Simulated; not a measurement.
**Is this Sc₃Cu₂ stable against decomposition?**

Theory: DFT PBE, scalar-relativistic, plane waves, PAW. All cells share a 420 eV cutoff and Γ-centred k meshes spaced at most about 0.3 Å⁻¹ (about 0.25 or finer for metals, 2π included). No spin polarisation.

Formation energies are uncorrected and refer to the elements' standard structures at the same level.

All energies are static (0 K, no zero-point motion).

The competitors are the elements and 2 reference phases of this chemical system (from databases or known types: ScCu, ScCu2), relaxed at the same level; other known phases may be missing.

The candidate was reached from: Al3Pd2 type (P-3m1).

Space group P-3m1 (No. 164). a = 4.533 Å, b = 4.533 Å, c = 5.591 Å, α = 90.00°, β = 90.00°, γ = 120.00°
```csv
atom,site,symmetry,x,y,z
Sc,1a,-3m.,0.0000,0.0000,0.0000
Sc,2d,3m.,0.3333,0.6667,0.6577
Cu,2d,3m.,0.3333,0.6667,0.1433
```

Question: Where does it stand against these competitors?

Answer: Not stable. Its formation energy is -0.101 eV/atom. The lowest competing mixture at this composition is this:

| phase | space group | source | share of atoms | ΔE_f (eV/atom) |
| --- | --- | --- | --- | --- |
| Sc | - | element | 0.2000 | 0.000 |
| ScCu | Pm-3m (No. 221) | COD | 0.8000 | -0.284 |

The mixture lies at -0.227 eV/atom, and the candidate lies 126 meV/atom above it. The candidate matches no cell in the subsets of the Crystallography Open Database and the Materials Project at hand. It is metastable at best. Whether it is a true minimum wasn't tested by phonons.
